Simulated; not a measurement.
NaMnCl3 in space group R-3 (No. 148; Na on 6c, Mn on 6c, Cl on 18f) at seven volumes, plane-wave PAW r²SCAN, shape and atoms relaxed at each. One row is withheld.

| V (Å³/atom) | P (GPa) | gap on the k-mesh (eV) |
|---|---|---|
| 21.115 | 3.77 | 3.29 |
| 21.811 | 2.28 | 3.37 |
| 22.507 | 1.04 | 3.44 |
| 23.203 | 0.00 | 3.49 |
| 23.900 | ? | ? |
| 24.596 | -1.57 | 3.59 |
| 25.292 | -2.16 | 3.62 |

### Question
Fit the shown pressures and predict the withheld one.

### Answer
P = (3/2)B₀(x^(7/2) − x^(5/2))[1 + (3/4)(B′ − 4)(x − 1)] with x = (V₀/V)^(2/3). Least squares on the six rows gives V₀ = 23.206 Å³/atom, B₀ = 31.3 GPa, B′ = 5.14. At V = 23.900, x = 0.9805 and P = -0.86 GPa. The run itself gave -0.87 GPa.

### Question
Do the same for the gap.

### Answer
A parabola in y = ln(V/V₀) gives E_g = 3.50 + (1.8)y + (-4)y² eV; at y = 0.0295 that is 3.55 eV. The run gave 3.55 eV.

The first step of the workflow began from a Materials Project structure, measured or hypothetical; the Crystallography Open Database files this formula in space group No. 148, but the cells were not matched. Its standing as an ambient phase is unchecked. The r²SCAN relaxation kept the symmetry of its start; whether a distortion lowers the energy is not shown. Magnetic state: ferromagnetic, chosen from 4 collinear starts compared on coarse meshes (ties went to the first, and starts can fall back to one state), not a proven ground state. Other orbital occupations within this spin state were not tried. No Hubbard U is applied.

Potentials: the later of the program's two PAW sets.
